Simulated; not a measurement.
# Order or clustering in the alloy of InAs and AlAs, share of AlAs 0.375

Calculated with an electronic-structure code (density functional theory, PAW, plane waves); no spin–orbit coupling unless a column names it. Zincblende supercells of 64 atoms, Al12In20As32, each with another arrangement on the 32 mixed sites. Volume and atoms (shape held) were relaxed with PBEsol at the single k point (¼, ¼, ¼) without its symmetry partners; HSE06 is a single point at the single k point (¼, ¼, ¼) without its symmetry partners. A random alloy has 0.469 of its neighbour pairs on the mixed sites unlike.

```tsv
cell	made as	unlike share, first neighbours	second neighbours
A	unlike neighbours preferred	0.583	0.292
B	quasirandom	0.469	0.583
C	clustered	0.365	0.417
D	random	0.500	0.500
E	random	0.479	0.500
```

Task: Which arrangement is likely lowest, and does the alloy prefer like or unlike neighbours?

Result: PBEsol: A; HSE06: A.

```csv
cell,PBEsol (meV per atom above the lowest),HSE06 (meV per atom above the lowest),volume per atom (Å³)
A,0.0,0.0,25.98
B,5.3,5.9,26.01
C,6.8,7.4,26.03
D,1.5,1.5,25.99
E,4.5,5.0,26.01
```

By PBEsol the spread is 0.44 eV for the cell, 36 meV per atom of the rarer kind; kT is 26 meV at 300 K and 86 meV at 1000 K. The PBEsol energy falls as the share of unlike first neighbours grows (correlation -0.92), so within this cell unlike neighbours are preferred.

One sample of each arrangement in one small cell. Such cells bear on short-range order within one coherent crystal, not on whether the alloy separates into two; ordered cells could also gain by a change of shape or angles that was held.

Timing: 10 timed runs behind this (inputs of 64 atoms) took 9.1 to 84 s of wall time each (median 42 s), on one NVIDIA H100 GPU, with 4 threads of AMD EPYC 7R13. Launch command: `dft run in.yaml --threads 4 --pin off --max-ram 42750MiB --runs-dir r --events-out ev --progress --plain --backend cuda --devices 0, --max-vram 37GiB`. The hosts were shared with other jobs. The program was a development build.
